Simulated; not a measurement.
**In2SbAs and its competing phases**

Theory: DFT PBE, scalar-relativistic, plane waves, PAW. All cells share a 420 eV cutoff and Γ-centred k meshes spaced at most about 0.3 Å⁻¹ (about 0.25 or finer for metals, 2π included). No spin polarisation.

Energies over the elements count from the elements' standard structures at the same level, with no fitted energy shifts.

All energies are static (0 K, no zero-point motion). These runs have no spin–orbit coupling, which can matter for Sb. The reference form of As is held partly by dispersion forces, which this level lacks.

The competitors are the elements and 6 reference phases of this chemical system (from databases or known types: In2Sb, In2SbAs, In5Sb3, InAs, InSb, SbAs), relaxed at the same level; other known phases may be missing.

The candidate was reached from: random cell.

```
CELL_PARAMETERS angstrom
-2.99327 2.99327 3.09515
2.99327 -2.99327 3.09515
2.99327 2.99327 -3.09515
ATOMIC_POSITIONS crystal
In 0.33576 0.83576 0.50000
In 0.83576 0.33576 0.50000
Sb 0.27655 0.27655 0.00000
As 0.84825 0.84825 0.00000
```

Question: Is it stable, and against what?

Answer: Not stable. Its formation energy is 0.049 eV/atom. The lowest competing mixture at this composition is this:

```
phase      space group             source  share of atoms  ΔE_f (eV/atom)
 InAs  F-43m (No. 216)  Materials Project          0.5000          -0.244
 InSb  F-43m (No. 216)  Materials Project          0.5000          -0.128
```

The mixture lies at -0.186 eV/atom, and the candidate lies 0.23 eV/atom above it (0.24 eV/atom from unrounded values). The candidate matches no cell in the subsets of the Crystallography Open Database and the Materials Project at hand. A phase this far over the hull is unlikely to be made.
